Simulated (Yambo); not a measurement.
Yambo run on a free-standing WSe₂ bilayer (symmetry P-3m1, slab cell 29.4 Å high). The wavefunctions are norm-conserving PBE (stringent potentials; Quantum ESPRESSO, 104 Ry, without SOC) ones on a 6×6×1 mesh (62 occupied bands); a = b = 3.2837 Å, c = 29.4000 Å, α = β = 90.00°, γ = 120.00°.

Yambo input:

```
rim_cut
gw0
dyson
el_el_corr
HF_and_locXC
ppa
em1d
rim_w
RandQpts= 1000000
RandGvec= 2 Ry
CUTGeo= "slab z"
EXXRLvcs= 104 Ry
VXCRLvcs= 416 Ry
Chimod= "HARTREE"
% BndsRnXp
 39 | 226 |
%
NGsBlkXp= 6 Ry
% LongDrXp
 1.0 | 1.0 | 0.0 |
%
RandGvecW= 1000 mRy
PPAPntXp= 27.2114 eV
% GbndRnge
 1 | 226 |
%
GTermKind= "none"
DysSolver= "n"
ExtendOut
% QPkrange
 1 | 1 | 62 | 62 |
 5 | 5 | 63 | 63 |
 7 | 7 | 62 | 63 |
%
```

k points by index: 1 = Γ, 5 = (0.167, 0.167), 7 = K.

Resulting energies as the program prints them:

```
#    K-point    Band    Eo [eV]    E [eV]    E-Eo [eV]    Vxc [eV]    Vnlxc [eV]    Sc|Eo [eV]    Sc|E [eV]    dSc/dw|Eo [eV]    Re(Z)    Im(Z)
#
    1    62    0.000000    0.432456    0.432456    -15.79492    -16.26946    1.050725    0.906998    -9.046819    0.750476    -0.003073
    5    63    1.278537    2.070626    0.792089    -14.62851    -10.70531    -2.873413    -3.131108    -8.849406    0.754584    -0.003163
    7    62    -0.082327    0.358273    0.440600    -15.38351    -15.58857    0.793628    0.645670    -9.140681    0.748539    -0.003073
    7    63    1.536230    2.550043    1.013814    -16.28885    -11.95039    -2.977360    -3.324645    -9.318419    0.744896    -0.003178
```
(The two width columns are left out.) Convergence of these settings isn't established.

Geometry relaxed with PBE+D3(BJ).
